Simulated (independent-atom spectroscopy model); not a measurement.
Simulated: specular X-ray reflectivity by Parratt recursion with Névot-Croce roughness and Henke factors; no beam divergence or background; θ is the grazing angle of incidence, not 2θ. Photon energy 17479.3 eV (λ = 0.7093 Å).

Q: A film of BN lies on SiO₂ (density 2.2 g/cm³, roughness 0.12 nm). What thickness, density and surface roughness give this curve?

(θ (°), log₁₀ R): (0.060, 0.00), (0.070, 0.00), (0.080, 0.00), (0.090, 0.00), (0.100, -0.25), (0.110, -1.29), (0.120, -1.32), (0.130, -1.36), (0.140, -1.88), (0.150, -1.98), (0.160, -1.86), (0.170, -2.10), (0.180, -2.49), (0.190, -2.39), (0.200, -2.33), (0.210, -2.57), (0.220, -2.89), (0.230, -2.78), (0.240, -2.71), (0.250, -2.90), (0.260, -3.21), (0.270, -3.14), (0.280, -3.02), (0.290, -3.15), (0.300, -3.46), (0.310, -3.48), (0.320, -3.31), (0.330, -3.37), (0.340, -3.65), (0.350, -3.79), (0.360, -3.60), (0.370, -3.58), (0.380, -3.80), (0.390, -4.05), (0.400, -3.90), (0.410, -3.78), (0.420, -3.93), (0.430, -4.23), (0.440, -4.20), (0.450, -4.01), (0.460, -4.06), (0.470, -4.34), (0.480, -4.49), (0.490, -4.26), (0.500, -4.21), (0.510, -4.41), (0.520, -4.71), (0.530, -4.54), (0.540, -4.38), (0.550, -4.49), (0.560, -4.82), (0.570, -4.84), (0.580, -4.60), (0.590, -4.59), (0.600, -4.86), (0.610, -5.11), (0.620, -4.86), (0.630, -4.73), (0.640, -4.90), (0.650, -5.27)

A: The curve was made with thickness 45.6 nm, density 1.94 g/cm³ and roughness 0.49 nm. In a fit the fringe spacing fixes the thickness, the fringe contrast the density (the film is lighter than the substrate, whose critical angle can dominate), and the decay at high angle the roughness. Three successive clear minima on this grid, from 0.52° to 0.61°, give λ/(2Δsin θ) ≈ 45 nm without a refraction correction.
